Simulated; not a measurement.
# NaAlBP2H3O10 — electric field gradients

The cell is a Materials Project structure (computed, not necessarily an observed phase), taken as it stands.

Space group C2/c (No. 15); a = 10.5661, b = 8.0805, c = 9.1128 Å, β = 116.99°.

| site | Wyckoff | site symmetry | x | y | z |
| --- | --- | --- | --- | --- | --- |
| Na | 4e | 2 | 0.5000 | 0.6301 | 0.7500 |
| Al | 4d | -1 | 0.2500 | 0.7500 | 0.0000 |
| B | 4e | 2 | 0.5000 | 0.0337 | 0.7500 |
| H7 | 4c | -1 | 0.2500 | 0.2500 | 0.0000 |
| H9 | 8f | 1 | 0.5032 | 0.1830 | 0.5670 |
| P | 8f | 1 | 0.2267 | 0.9348 | 0.6811 |
| O17 | 8f | 1 | 0.6646 | 0.7007 | 0.0447 |
| O19 | 8f | 1 | 0.4328 | 0.8632 | 0.0987 |
| O23 | 8f | 1 | 0.3931 | 0.9228 | 0.7573 |
| O27 | 8f | 1 | 0.1810 | 0.9029 | 0.8156 |
| O31 | 8f | 1 | 0.1780 | 0.1086 | 0.6085 |

One atom of each set is listed; the run and its k-mesh use a cell of 36 atoms with edges of 6.65, 6.65, 9.11 Å.

Method: Kohn–Sham DFT, r2SCAN, plane waves and PAW, scalar-relativistic, 500 eV cutoff, Γ-centred 4×4×3 k-points, Fermi–Dirac smearing 0.02 eV.

V_zz is the principal component of the electric field gradient with the largest magnitude, η = (V_xx − V_yy)/V_zz and C_Q = eQV_zz/h.

Na-23: I = 3/2, Q = 104.0 mb; 27Al: I = 5/2, Q = 146.6 mb; ¹¹B: I = 3/2, Q = 40.59 mb; ²H: I = 1, Q = 2.858 mb; 17O: I = 5/2, Q = -25.58 mb. Q values from Pyykkö, Mol. Phys. 116, 1328 (2018).

```csv
site,atoms,first shell,V_zz (10²¹ V/m²),η,C_Q (MHz)
Na,2,8 O at 2.51–2.73 Å,0.41,0.48,1.03
Al,2,6 O at 1.88–1.95 Å,-1.01,0.37,-3.60
B,2,4 O at 1.47–1.49 Å,-0.16,0.62,-0.157
H7,2,"2 O at 1.21 Å, angle 180°",0.33,0.99,0.023
H9,4,1 O at 0.99 Å; also 1 O at 2.04 Å,3.40,0.14,0.235
P,4,4 O at 1.53–1.57 Å,3.18,0.50,–
O17,4,"1 H at 1.21 Å, 1 P at 1.56 Å, angle 113°; also 1 H at 2.04 Å, 1 Na at 2.51 Å",9.31,0.73,-5.76
O19,4,"1 H at 0.99 Å, 1 B at 1.49 Å, 1 Al at 1.95 Å",-14.16,0.68,8.76
O23,4,"1 B at 1.47 Å, 1 P at 1.57 Å, angle 132°; also 1 Na at 2.63 Å",12.22,0.45,-7.56
O27,4,"1 P at 1.53 Å, 1 Al at 1.94 Å, angle 132°; also 1 Na at 2.52 Å",9.92,0.39,-6.14
O31,4,"1 P at 1.54 Å, 1 Al at 1.88 Å, angle 130°; also 1 Na at 2.73 Å",9.81,0.43,-6.07
```

At O27 and O31 V_zz points along the shorter of its two bonds, to P (within 10°) in each case. At H9 V_zz points along its bond to O (within 1°). At O19 V_zz stands upright on the plane through its three neighbours (within 6°).

P has no stable isotope with a ground-state quadrupole moment in the table, so no C_Q is given.

At this cell the r2SCAN pressure is -5 GPa, so with r2SCAN the cell would shrink if it were relaxed. The entry's cell may itself be off. The largest force is 0.5 eV/Å, so the atoms aren't at the calculated equilibrium and relaxing them would move these values. With these PAW files V_zz is typically within 2 to 3 % of all-electron values, but misses above 10 % occur on Al. Where η is near 1 the sign of V_zz means little.

Run time: the run behind this (36 atoms in its input) took 2.3 min (wall time) on one thread of Intel Xeon Platinum 8259CL (Skylake/Cascade Lake). Command: `dft run input.yaml --threads 1 --pin off --max-ram 2560MiB --backend cpu --events-out ev --progress --plain --runs-dir out`. The host was shared, and the program was a development build.
